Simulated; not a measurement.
Consider the following.

Relaxed TiS2 (CdI2 type):

```
CELL_PARAMETERS angstrom
      6.72099     0.00000     0.00000
     -1.68025     2.91028     0.00000
      0.00000     0.00000     5.52286
ATOMIC_POSITIONS crystal
  Ti 0.00000 0.00000 0.00000
  Ti 0.50000 0.00000 0.00000
  S  0.16667 0.66667 0.25856
  S  0.66667 0.66667 0.25856
  S  0.33333 0.33333 0.74144
  S  0.83333 0.33333 0.74144
```

In each cell atom 4 (S, nearest neighbour Ti at 2.409 Å; its periodic images, 3.4 Å or more away, move with it) moves by s·(0.707, 0.707, 0.000) (along Cartesian [110]), the rest being held.

The numbers are results of PBE-D3(BJ) (plane waves to 420 eV, PAW, scalar-relativistic), not measurements. k mesh 13×13×7 (Γ-centred), Fermi-Dirac smearing 0.05 eV. The energy includes the smearing's −TS. With partly filled bands, energies and forces of such displacements shift with the k mesh and the smearing. At this level the bands of TiS2 touch or barely overlap. The PAW data are the program's earlier set. TiS2 is run without spin polarisation. TiS2 was relaxed with its symmetry unable to fall. ΔE is measured from the undisplaced structure.

The scan covers s from -0.240 to 0.240 Å in 11 points.

**Question.** Is the energy the same for displacements of ±0.240 Å, and if not, which side lies higher?

**Answer.** Not even: the positive side lies higher at ±0.240 Å. With its periodic images moving along, the atom's site symmetry in this cell is m.

**Question.** What is the force constant k = d²E/ds² of this move at s = 0?

**Answer.** 7.17 eV/Å².

(A displaced cell: forces are minus the slopes of the energy, force constants its curvatures, and phonons follow from these.)
